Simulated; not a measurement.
A scan (energy over volume and axial ratio; atoms clamped) gave these values. Calculation: PBE (plane waves to 420 eV, PAW, scalar-relativistic).

| Item | Value |
|---|---|
| Shear modulus C′ = (C11 − C12)/2 (fit, atoms clamped) | 17.7 GPa |

Of these crystals, all scanned alike, which one is it?
A. GaN (zinc blende)
B. NaCl (rock salt)
C. hypothetical PbTe (zinc blende)
D. Mg₂Ge (anti-fluorite)

B, NaCl (rock salt). The others have, for the shear modulus C′ = (C11 − C12)/2: Mg2Ge 43 GPa, GaN 61 GPa, PbTe 2 GPa

All were relaxed with their symmetry unable to fall. PbTe was placed on the zincblende prototype; in this space group it isn't among the measured cells at hand, so it is a hypothetical phase, unless it forms under other conditions; the measured ambient cells at hand have space group No. 225. Spin-orbit coupling is left out.

(Under strain, the slope of the energy per volume gives the stress and its curvature an elastic modulus.)
